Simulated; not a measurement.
WSe₂:
```
WSe2
1.0
    3.30261     0.00000     0.00000
   -1.65130     2.86014     0.00000
    0.00000     0.00000    13.22578
W Se
2 4
Direct
  0.66667   0.33333   0.75000
  0.33333   0.66667   0.25000
  0.33333   0.66667   0.87579
  0.66667   0.33333   0.12421
  0.66667   0.33333   0.37579
  0.33333   0.66667   0.62421
```

This is the r²SCAN+D4-relaxed structure.

All from r²SCAN+D4 (plane waves, PAW), unless another level is named. What is the static dielectric constant ε0 (ions relaxed, cell fixed)?

14.5 (xx = yy), 6.17 (zz).

And the electronic dielectric constant ε∞ (DFPT)?

14.4 (xx = yy), 6.14 (zz).

Predict the Born charges (a third of the trace).

W -0.91, Se +0.45 e.

Space group P6_3/mmc. The r²SCAN+D4 relaxation kept the symmetry of its start; phonons on a q-mesh show no instability. The run is not spin-polarised. Scalar-relativistic: spin–orbit coupling is off unless named, which matters more the heavier the elements.

Potentials: the later of the program's two PAW sets.
